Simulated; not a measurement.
ZnSe, in the lowest among the structures calculated here: F-43m (No. 216), cF8, zinc blende type; a = b = c = 5.6334 Å, α = β = γ = 90.00°; Se 4c (0.250, 0.250, 0.250); Zn 4a (0.000, 0.000, 0.000). Calculation: PBEsol (plane waves to 420 eV, PAW, scalar-relativistic). Element references, the lowest calculated here: Zn (P6₃/mmc), Se (P3₁21).

Problem. Give the formation energy of this F-43m form of ZnSe from the elements at the level PBEsol.

Solution. -0.67 eV/atom.

Static energies, no anion corrections, no zero-point energy. Values are rounded to 0.01 eV/atom. The compounds carry no spin polarisation.
